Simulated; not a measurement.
Total density of states per atom from DFT-r²SCAN with PAW potentials, in 0.25 eV bins, energy from the valence-band maximum:

| E (eV) | states/eV/atom |
|---|---|
| -7.85 | 0.00 |
| -7.60 | 0.00 |
| -7.35 | 0.06 |
| -7.10 | 0.22 |
| -6.85 | 0.44 |
| -6.60 | 0.39 |
| -6.35 | 0.38 |
| -6.10 | 0.37 |
| -5.85 | 0.13 |
| -5.60 | 0.03 |
| -5.35 | 0.19 |
| -5.10 | 0.40 |
| -4.85 | 0.34 |
| -4.60 | 0.39 |
| -4.35 | 0.34 |
| -4.10 | 0.40 |
| -3.85 | 0.34 |
| -3.60 | 0.45 |
| -3.35 | 0.42 |
| -3.10 | 0.50 |
| -2.85 | 0.57 |
| -2.60 | 0.54 |
| -2.35 | 0.66 |
| -2.10 | 0.66 |
| -1.85 | 0.70 |
| -1.60 | 0.82 |
| -1.35 | 0.65 |
| -1.10 | 0.67 |
| -0.85 | 0.43 |
| -0.60 | 0.30 |
| -0.35 | 0.17 |
| -0.10 | 0.04 |
| 0.15 | 0.00 |
| 0.40 | 0.00 |
| 0.65 | 0.00 |
| 0.90 | 0.00 |
| 1.15 | 0.00 |
| 1.40 | 0.00 |
| 1.65 | 0.00 |
| 1.90 | 0.00 |
| 2.15 | 0.01 |
| 2.40 | 0.01 |
| 2.65 | 0.02 |
| 2.90 | 0.04 |
| 3.15 | 0.06 |
| 3.40 | 0.09 |
| 3.65 | 0.13 |
| 3.90 | 0.36 |
| 4.15 | 0.37 |
| 4.40 | 0.25 |
| 4.65 | 0.26 |
| 4.90 | 0.24 |
| 5.15 | 0.16 |
| 5.40 | 0.38 |
| 5.65 | 0.59 |
| 5.90 | 0.24 |
| 6.15 | 0.26 |
| 6.40 | 0.27 |
| 6.65 | 0.28 |

**Question.** Which of these materials gives this?
A. Ta2GeN, P6_3/mmc (Ge on 2d, Ta on 4f, N on 2a)
B. Mo2N, anti-anatase
C. Zr2SiN, P6_3/mmc (Zr on 4f, Si on 2d, N on 2a)
D. BeSnN2, Pna2_1 (Sn on 4a, Be on 4a, N on 4a, N on 4a)

**Answer.** D, BeSnN2, Pna2_1 (Sn on 4a, Be on 4a, N on 4a, N on 4a). Top 1 eV of the valence band: N 2p 92 %. Bottom 1 eV of the conduction band: N 2p 37 %, Sn 5s 25 %, N 2s 22 %, Be 2s 7 %. Projections are on Löwdin-orthogonalised atomic valence shells; empty p or d shells of many metals are not among them.

The start of the workflow was typed in or built on a structure type; neither database checked (COD, Materials Project) lists it. Whether it is the stable phase at ambient conditions was not checked. Symmetry was held in the r²SCAN relaxation; its stability against distortions is not shown here. Scalar-relativistic: spin–orbit coupling is off unless named, which matters more the heavier the elements.

Potentials: the earlier of the program's two PAW sets.
